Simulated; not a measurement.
In LDA in a plane-wave PAW code, HfO$_{2}$ in the fluorite structure (Fm-3m) relaxes to a = 5.001 Å. Hf has 8 nearest neighbours from 2.17 Å (cubic); O has 4 nearest neighbours from 2.17 Å (tetrahedral). Against the elements it lies at -3.61 eV/atom, with no fitted shifts.

It is gapped at this level: 3.66 eV (direct). The valence maximum lies at X and the conduction minimum at X (3 equivalent valleys). The electron mass is 0.68, 0.68, 1.1 mₑ (principal values). The hole mass is 0.28, 3.0, 3.0 mₑ (principal values).

An equation-of-state fit gives a bulk modulus of 2820 kbar. The relaxed-ion elastic constants in GPa are C11 = 606, C12 = 120, C44 = 75.0. The elastic constants imply a Debye temperature near 506 K. Perturbation theory gives ε∞ = 5.40. Letting the ions move raises it to ε0 = 34.7. Born charges are Hf +5.59, O -2.79 e. The phonon dispersion is unstable, down to 156i cm⁻¹. Without the LO–TO term the highest mode at Γ lies at 73.9 meV.

This is a known high-temperature phase of the composition, computed here at zero pressure and temperature. The LDA relaxation kept the symmetry of its start. The run is not spin-polarised. The references are the lowest solids computed at this level, not always the standard phases (solids in place of the gases). Spin–orbit coupling is left out wherever it is not named.

Potentials: the later of the program's two PAW sets.
